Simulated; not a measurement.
AlN:
Space group Fm-3m (No. 225); a = 4.045 Å, b = 4.045 Å, c = 4.045 Å, α = 90.00°, β = 90.00°, γ = 90.00°

```tsv
atom	site	symmetry	x	y	z
Al	4a	m-3m	0.0000	0.0000	0.0000
N	4b	m-3m	0.5000	0.5000	0.5000
```
(The calculation used a cell of 2 atoms; values per cell refer to that cell.)

Relaxed with PBEsol.

**Question.** Decompose the optical modes at the zone centre into irreducible representations, and say which are infrared and Raman allowed.

**Answer.** Point group m-3m: Γ_opt = T1u. Infrared: T1u. Raman: none.

**Question.** Assign frequencies (DFPT, PBEsol (plane waves, PAW); without the LO–TO term).

**Answer.** T1u 463 cm⁻¹.

This is a known high-pressure phase of the composition, computed here at zero pressure and temperature. The cell was relaxed with PBEsol under the symmetry of its start; phonons on a q-mesh show no instability. The volume moved by -16 % from the start of the relaxation.

Potentials: the earlier of the program's two PAW sets. The files were generated under PBE; for other functionals the program regenerates the frozen cores, and for LDA and PBEsol the local potential too.
